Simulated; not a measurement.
GdN:
```yaml
crystal:
  lattice:
    - [0.00000, 2.49192, 2.49192]
    - [2.49192, 0.00000, 2.49192]
    - [2.49192, 2.49192, 0.00000]
  atoms:
    - { symbol: Gd, position: [0.00000, 0.00000, 0.00000] }
    - { symbol: N, position: [0.50000, 0.50000, 0.50000] }
```

Relaxed with the unnamed program at the PBE level (PAW). Indices refer to the conventional cell of Fm-3m, a = 4.9838 Å, b = 4.9838 Å, c = 4.9838 Å, α = 90.00°, β = 90.00°, γ = 90.00°.

Question: Simulate the powder diffraction pattern (Cu Kα, λ = 1.54184 Å; lines above 1 %) up to 2θ = 90°.

Answer: Simulated powder pattern, Cu Kα, λ = 1.54184 Å (kinematic, ideal powder, no thermal factors, no anomalous dispersion; the 30 strongest lines at most, above 1 %, up to 2θ = 90°):

```csv
2θ (°),d (Å),I/Imax (%),hkl
31.08,2.877,100,(111)
36.04,2.492,73,(200)
51.89,1.762,50,(220)
61.73,1.503,45,(311)
64.80,1.439,17,(222)
76.45,1.246,7.8,(400)
84.79,1.143,19,(331)
87.54,1.114,23,(420)
```

The PBE relaxation kept the symmetry of its start. The run started spin-polarised and the final state is ferromagnetic, chosen from 3 collinear starts compared on coarse meshes (ties went to the first, and starts can fall back to one state), not a proven ground state. Caveat: open 4f shells can settle in a state that is not the lowest. No Hubbard U is applied. Scalar-relativistic: spin–orbit coupling is off unless named, which matters more the heavier the elements.

Potentials: the later of the program's two PAW sets.
